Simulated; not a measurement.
Structure search for ErAlF2

Level of theory: DFT PBE, scalar-relativistic, plane waves, PAW, and for the lanthanide a 4f-in-core norm-conserving potential. All cells share a 770 eV cutoff and Γ-centred k meshes spaced at most about 0.3 Å⁻¹ (about 0.25 or finer for metals, 2π included). No spin polarisation.

Energies over the elements count from the elements' standard structures at the same level (F₂ as a molecule), with no fitted energy shifts.

Temperature and zero-point effects are left out. The comparison covers the computed candidates alone. For metals, differences of a few meV/atom aren't resolved. No dispersion correction is applied, so the spacing and binding between layers, chains or molecules are poorly described (P4/mmm at 20.5 Å³/atom, P4/mmm at 20.4 Å³/atom, P4/mmm at 21.2 Å³/atom), and this can change margins and order among such cells.

Invented guesses were relaxed alike, and ends that match in structure were merged. ΔE counts from the first row. Coordination counts F atoms around Al and Er (those within 1.25 times the shortest such distance or 1.15 times the sum of covalent radii, 1.27 where that leaves under three; a plus sign parts nearer from farther groups; the shortest distance is added where it exceeds 1.18 times the sum of covalent radii). The ends were matched against large subsets of the Crystallography Open Database and the Materials Project, so a missing match doesn't prove that a structure is unreported.

```tsv
#	reached from	type and space group	atoms	Å³/atom	coordination	ΔE (meV/atom)	gap on mesh (eV)	in databases
1	a relaxed cell, shaken at random and relaxed again	P6_3/mmc (No. 194)	8	20.2	Er 6, Al 6 from 3.5 Å	0	0.00	no match
2	CsNdO2 type (P6_3/mmc)	P6_3/mmc (No. 194)	8	19.6	Er 6, Al 8 from 3.4 Å	53	0.00	no match
3	random cell	P4/mmm (No. 123)	4	20.5	Er 8, Al 2 from 3.6 Å	314	0.00	no match
4	Al2FeNi type (P4/mmm)	P4/mmm (No. 123)	4	20.4	Er 8, Al 8 from 4.2 Å	315	0.00	no match
5	random cell	P4/mmm (No. 123)	4	21.2	Er 2, Al 8 from 2.8 Å	578	0.00	no match
6	MnCdO2 type (P4/mmm)	P4/mmm (No. 123)	4	19.6	Er 2+4, Al 2 from 2.1 Å	685	0.00	no match
```

The lowest: Space group P6_3/mmc (No. 194), hexagonal, a = 3.791 Å, c = 12.959 Å. Around Er lie 6 F at 2.25 Å and 2 Al at 3.24 Å; around Al lie 2 Er at 3.24 Å, 6 F at 3.48 Å and 6 Al at 3.79 Å; F has 3 Er at 2.25 Å, 3 F at 2.44 Å and 3 Al at 3.48 Å. Its energy over the elements is −2.29 eV/atom. It lies below the elements, which doesn't yet make it stable against other compounds or structures. An observed structure of this formula, if there is one, may be missing.

Space group P6_3/mmc (No. 194). a = 3.791 Å, b = 3.791 Å, c = 12.959 Å, α = 90.00°, β = 90.00°, γ = 120.00°
```
atom  site  symmetry       x       y       z
  Er    2a      -3m.  0.0000  0.0000  0.0000
  Al    2b      -6m2  0.0000  0.0000  0.2500
   F    4f       3m.  0.3333  0.6667  0.0413
```

The second: Space group P6_3/mmc (No. 194), hexagonal, a = 3.774 Å, c = 12.717 Å. Er is surrounded by 6 F at 2.25 Å, 6 Er at 3.77 Å and 6 Al at 3.85 Å; Al is surrounded by 6 F at 3.42 Å, 2 F at 3.72 Å, 6 Al at 3.77 Å and 6 Er at 3.85 Å; around F lie 3 Er at 2.25 Å, 3 F at 2.44 Å, 3 Al at 3.42 Å and 1 Al at 3.72 Å. Counting F atoms around Al and Er, the first has Er 6, Al 6 from 3.5 Å and the second has Er 6, Al 8 from 3.4 Å. Shaken at random and relaxed again, row 2 falls into row 1, 53 meV/atom lower, so it is a saddle point or a shallow minimum. Cells without such a test can be saddle points. Some candidate types were left out of the draw beforehand, so a known form may be missing.

The lanthanide is trivalent by construction, without f bands, f moments or other valences. The reference runs of the other elements, and any phases without the lanthanide, used 420 eV, which shifts energies against them by under 10 meV/atom. The lanthanide's reference is the lowest of its hcp, dhcp and fcc cells.
